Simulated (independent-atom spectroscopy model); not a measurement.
## Angle-resolved photoemission from 24 nm Ga₂O₃ on SiC

Simulated: angle-resolved photoelectron peak ratio of a uniform film on a substrate, with effective attenuation lengths from TPP-2M inelastic mean free paths (nominal band gaps) corrected for elastic scattering by the single-scattering albedo, Dirac-Hartree-Slater cross sections, magic-angle geometry in the dipole approximation. Angles are from the surface normal. Film Ga₂O₃ (5.31 g/cm³) on SiC (3.21 g/cm³), photon energy 5414.7 eV, peaks Ga 2s (film) and Si 1s (substrate).

Attenuation lengths: 5.65 nm for the film peak in the film, 4.99 nm for the substrate peak in the film and 5.94 nm in the substrate.

The ratio is R = R∞·[1 − exp(−d/(L_f cos θ))]/exp(−d/(L_s cos θ)), with L_f and L_s the first two lengths and R∞ = 0.5876 the ratio of the bulk signals, which holds the third.

```csv
emission angle (°),film/substrate ratio
0,70.8
10,76.3
20,96.7
30,150
```
